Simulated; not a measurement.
# CsRu$_{4}$Au$_{2}$: relaxation

The input file (plane waves):

```yaml
crystal:
  lattice:
    - [0.0, 7.028011, 0.0]
    - [7.028011, 0.0, 0.0]
    - [3.514005, 3.514005, -5.602449]
  atoms:
    - { symbol: Cs, position: [0.375, 0.125, 0.75] }
    - { symbol: Cs, position: [0.625, 0.875, 0.25] }
    - { symbol: Au, position: [0.5, 0.5, 0.0] }
    - { symbol: Au, position: [0.0, 0.5, 0.5] }
    - { symbol: Au, position: [0.0, 0.5, 0.0] }
    - { symbol: Au, position: [0.0, 0.0, 0.5] }
    - { symbol: Ru, position: [0.3447, 0.4758, 0.3436] }
    - { symbol: Ru, position: [0.9758, 0.3117, 0.8436] }
    - { symbol: Ru, position: [0.8117, 0.1806, 0.3436] }
    - { symbol: Ru, position: [0.6806, 0.8447, 0.8436] }
    - { symbol: Ru, position: [0.6553, 0.5242, 0.6564] }
    - { symbol: Ru, position: [0.0242, 0.6883, 0.1564] }
    - { symbol: Ru, position: [0.1883, 0.8194, 0.6564] }
    - { symbol: Ru, position: [0.3194, 0.1553, 0.1564] }
  symmetry: { tolerance: 0.0003 }
kpoints:
  mp_grid: { grid: [4, 4, 4], shift: [0, 0, 0] }
magnetization:
  spin_polarized: false
scf:
  occupations: { method: fermi_dirac, width: 0.0406 }
  lower_state_search: "off"
hamiltonian:
  pseudopotentials: { kind: paw }
  xc: r2scan
  hubbard:
    projectors: all-electron-ortho-atomic
    sites: [{ species: Ru, l: d, u_eff: 0.72 }]
basis:
  ecutwfc: 500
  fft_grid_basis: typed
relax:
  max_steps: 80
  cell: { p_target: 0.0 }
output:
  forces: true
  stress: true
  eigenvalues: true
  bader: true
  populations: true
  elf: true
  write_potential: true
  volumetric_format: npy
  dos:
    e_range: [-12, 8]
    de: 0.05
    projected: { site_lists: { Au: [Au], Cs: [Cs], Ru: [Ru] } }
  write_density: true
checkpoint:
  read: saved_state
```

The command:

```bash
dft run input.yaml --threads 2 --pin off --max-ram 2560MiB --backend cpu --events-out ev --progress --plain --runs-dir out
```

Origin of the cell: a known structure type with other elements, at an estimated volume, so it need not be a known compound.

The saved state is a converged single point of the same cell.

What it printed, in part:

```
SCF iter   1: F=-111102.387893 eV  HF=-111102.141301 eV  Δρ=5.13e-3  dr2=1.31e-2  dr2_τ=3.15e-2
SCF iter   2: F=-111102.405042 eV  HF=-111102.389127 eV  Δρ=2.78e-3  dr2=3.38e-3  dr2_τ=2.84e-3
SCF iter   3: F=-111102.406669 eV  HF=-111102.406713 eV  Δρ=5.49e-4  dr2=6.62e-4  dr2_τ=1.30e-4
SCF iter   4: F=-111102.406942 eV  HF=-111102.406964 eV  Δρ=1.85e-4  dr2=1.34e-4  dr2_τ=8.91e-6
SCF iter   5: F=-111102.406983 eV  HF=-111102.406986 eV  Δρ=8.60e-5  dr2=3.22e-5  dr2_τ=2.13e-6
SCF iter   6: F=-111102.406771 eV  HF=-111102.406771 eV  Δρ=2.39e-5  dr2=3.26e-6  dr2_τ=8.71e-8
SCF iter   7: F=-111102.406772 eV  HF=-111102.406772 eV  Δρ=9.20e-6  dr2=2.10e-7  dr2_τ=1.25e-8
SCF iter   8: F=-111102.406772 eV  HF=-111102.406772 eV  Δρ=2.67e-6  dr2=1.92e-8  dr2_τ=1.27e-9
relax step   1: F+E_penalty+E_count = -111102.406772 eV  Δ(F+E_penalty+E_count) = +0.000e0 eV  max|allowed force component| = 5.682e0 eV/Å  Δτ_max = 0.0000 Å  P = +44.645 GPa  Ω = 276.721 Å³ […]
relax step   2: F+E_penalty+E_count = -111112.411873 eV  Δ(F+E_penalty+E_count) = -1.001e1 eV  max|allowed force component| = 2.388e0 eV/Å  Δτ_max = 0.1296 Å  P = +9.976 GPa  Ω = 309.059 Å³ […]
relax step   3: F+E_penalty+E_count = -111115.841202 eV  Δ(F+E_penalty+E_count) = -3.429e0 eV  max|allowed force component| = 1.620e0 eV/Å  Δτ_max = 0.1948 Å  P = +0.140 GPa  Ω = 304.236 Å³ […]
relax step   4: F+E_penalty+E_count = -111118.808411 eV  Δ(F+E_penalty+E_count) = -2.967e0 eV  max|allowed force component| = 1.135e0 eV/Å  Δτ_max = 0.1952 Å  P = -3.497 GPa  Ω = 290.125 Å³ […]
relax step   5: F+E_penalty+E_count = -111120.268104 eV  Δ(F+E_penalty+E_count) = -1.460e0 eV  max|allowed force component| = 5.005e-1 eV/Å  Δτ_max = 0.1929 Å  P = +1.718 GPa  Ω = 271.310 Å³ […]
relax step   6: F+E_penalty+E_count = -111120.504072 eV  Δ(F+E_penalty+E_count) = -2.360e-1 eV  max|allowed force component| = 2.457e-1 eV/Å  Δτ_max = 0.0673 Å  P = -1.707 GPa  Ω = 280.528 Å³ […]
relax step   7: F+E_penalty+E_count = -111121.262603 eV  Δ(F+E_penalty+E_count) = -7.585e-1 eV  max|allowed force component| = 3.241e-1 eV/Å  Δτ_max = 0.1189 Å  P = -2.645 GPa  Ω = 288.457 Å³ […]
[… 22 lines left out …]
relax step  30: F+E_penalty+E_count = -111131.490678 eV  Δ(F+E_penalty+E_count) = -8.410e-1 eV  max|allowed force component| = 9.055e-1 eV/Å  Δτ_max = 0.1890 Å  P = +4.760 GPa  Ω = 277.322 Å³ […]
relax step  31: F+E_penalty+E_count = -111132.022743 eV  Δ(F+E_penalty+E_count) = -5.321e-1 eV  max|allowed force component| = 2.310e-1 eV/Å  Δτ_max = 0.2000 Å  P = +1.164 GPa  Ω = 286.147 Å³ […]
relax step  32: F+E_penalty+E_count = -111131.964198 eV  Δ(F+E_penalty+E_count) = +5.854e-2 eV  max|allowed force component| = 6.405e-1 eV/Å  Δτ_max = 0.1924 Å  P = +2.471 GPa  Ω = 287.016 Å³ […]
relax step  33: F+E_penalty+E_count = -111132.123722 eV  Δ(F+E_penalty+E_count) = -1.010e-1 eV  max|allowed force component| = 3.409e-1 eV/Å  Δτ_max = 0.0769 Å  P = +2.038 GPa  Ω = 288.975 Å³ […]
relax step  34: F+E_penalty+E_count = -111132.226629 eV  Δ(F+E_penalty+E_count) = -1.029e-1 eV  max|allowed force component| = 1.014e-1 eV/Å  Δτ_max = 0.0253 Å  P = -0.196 GPa  Ω = 294.963 Å³ […]
relax step  35: F+E_penalty+E_count = -111132.314315 eV  Δ(F+E_penalty+E_count) = -8.769e-2 eV  max|allowed force component| = 8.547e-2 eV/Å  Δτ_max = 0.0556 Å  P = -0.010 GPa  Ω = 300.014 Å³ […]
Error: SIGTERM received: cancelled by the caller after 3 completed SCF iterations
Step cancelled. What follows is not a result of the run: it is the report of the last solve that finished, which converged after 9 SCF iterations.
Free energy (F): -111132.314315 eV
Harris-Foulkes:  -111132.314315 eV  (|F-HF|=2.79e-8)
Internal energy: -111132.232729 eV  (E = F + TS)
E sigma→0 (E₀):  -111132.273522 eV
Entropy (-TS):   -0.081586 eV (-5.828 meV/atom)
Fermi energy:    14.517392 eV
--- Per-component energies (eV) ---
[… 29 lines left out …]
  atom  11  Ru    -0.056350     0.085469    -0.037643
  atom  12  Ru    -0.085469    -0.056350    -0.037643
  atom  13  Ru     0.056350    -0.085469    -0.037643
  atom  14  Ru     0.085469     0.056350    -0.037643
  max |Σ_I F_I| component: 3.47e-17 eV/Å
--- Stress (GPa, compression-positive) ---
       -0.180466       0.000027       0.000000
       -0.000027      -0.180466       0.000000
        0.000000       0.000000       0.091210
  P = ⅓ Tr σ = -0.0899 GPa (-0.899 kbar)
End of that report.
```

The run was cut off at its time limit.

Caveats: no moments, though an odd count or open d shells may carry them; no spin-orbit coupling, though heavy elements are present; the given cell is far from equilibrium, with atoms too close or a volume far off.

It ran for 70 min on 2 threads of Arm Neoverse N1, with other jobs on the host, peak memory 2.5 GiB, from a saved density.
